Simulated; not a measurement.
The relaxed structure here is a generated cell of Sn: the first start was made by placing the elements on the sites of a structure type, and the end was not matched to a known phase here, so it may be hypothetical. Known forms of Sn include space group No. 141, 227.

The end point of a relaxation of Sn. Space group Pm-3m (No. 221), simple cubic type. These are r2SCAN (plane waves to 500 eV, PAW, scalar-relativistic) values and carry that method's errors.

```cif
data_Sn
_chemical_formula_sum 'Sn1'
_space_group_name_H-M_alt 'Pm-3m'
_space_group_IT_number 221
_space_group_name_Hall '-P 4 2 3'
_cell_length_a 3.05503
_cell_length_b 3.05503
_cell_length_c 3.05503
_cell_angle_alpha 90.000
_cell_angle_beta 90.000
_cell_angle_gamma 90.000
loop_
_atom_site_label
_atom_site_type_symbol
_atom_site_symmetry_multiplicity
_atom_site_Wyckoff_symbol
_atom_site_fract_x
_atom_site_fract_y
_atom_site_fract_z
_atom_site_occupancy
Sn1 Sn 1 a 0.00000 0.00000 0.00000 1
```

| Quantity | Value |
|---|---|
| Volume per atom | 28.51 Å³ |
| Density | 6.91 g/cm³ |
| Band gap | zero (metallic) |
| Density of states at the Fermi level | about 0.73 states/eV/atom (0.05 eV Fermi–Dirac broadening, 15×15×15 k-mesh) |
| Shortest distances | Sn–Sn 3.06 Å |
| k-mesh | 15×15×15 |

No spin polarisation in the result.

The run could not lower the symmetry of its start; a shaken copy of this end point relaxes with r2SCAN to P6/mmm (No. 191), 0.01 eV/atom lower.
